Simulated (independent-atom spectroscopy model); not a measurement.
**Li₃V₄O₈: neutron scattering length density**

Material: Li₃V₄O₈, density 3.815 g/cm³ (from a DFT-relaxed cell). Computed from tabulated neutron scattering lengths and cross sections; absorption goes as the wavelength, and magnetic scattering is left out.

Input settings:

```yaml
task: "neutron"
elements: ["Li", "V", "O"]
counts: [3, 4, 8]
density: 3.815   # g/cm^3
wavelength: 4.0   # A
hydrogen: "none present"
```

Wavelength 4 Å.

| Property | Result |
| --- | --- |
| Scattering length density | 2.54 × 10⁻⁶ Å⁻² |
| Critical q | 0.0113 Å⁻¹ |
| Absorption coefficient | 3.36 cm⁻¹ |
| Incoherent coefficient | 0.150 cm⁻¹ |
| N × coherent cross section (no crystal structure) | 0.230 cm⁻¹ |
| 1/e length, absorption and incoherent | 2.85 mm |
| X-ray scattering length density at Cu Kα (rₑNΣf₁, Henke) | 30.4 × 10⁻⁶ Å⁻² |
